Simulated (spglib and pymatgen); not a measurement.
# ZrFeF₆: a form to analyse

Space group R-3, hexagonal axes (No. 148); a = 5.632 Å, b = 5.632 Å, c = 13.745 Å, α = 90.00°, β = 90.00°, γ = 120.00°

| atom | site | symmetry | x | y | z |
|---|---|---|---|---|---|
| Zr | 3b | -3. | 0.0000 | 0.0000 | 0.5000 |
| Fe | 3a | -3. | 0.0000 | 0.0000 | 0.0000 |
| F | 18f | 1 | 0.0952 | 0.3396 | 0.0823 |

Task: With the formal charges Zr +4, Fe +2, F -1, give the electrostatic site potentials and the Ewald energy per formula unit.

Result: Ewald energy -133.36 eV per ZrFeF6 (-12867 kJ/mol). Potentials: Zr (3b) -35.73 V, Fe (3a) -22.56 V, F (18f) 13.11 V (zero of potential: the cell average). This is the point-charge term alone, without repulsion, polarisation or covalency.

Coordinates from mp-562418 of the Materials Project (computed, not measured). By spglib and pymatgen, symprec 0.01 Å.
